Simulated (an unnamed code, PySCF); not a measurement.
Q: Find candidates with orbital gap 13 to 19 eV (ωB97X/def2-TZVPD, PySCF); atomisation energy 360 to 560 kcal/mol (CCSD(T)/CBS(cc-pVQZ,cc-pV5Z) + [CCSDT(Q) - CCSD(T)]/cc-pVDZ + core + X2C, the unnamed code).

A: This is not unique; one that fits is 

```tsv
substance	orbital gap	atomisation energy	conditions
CHF3 (SMILES FC(F)F)	16.08 eV	460.0 kcal/mol	gas phase, geometry B3LYP-D3(BJ)/def2-TZVP; electronic, to ground-state atoms. No spin-orbit coupling
```

Stability and synthesis are not judged here.
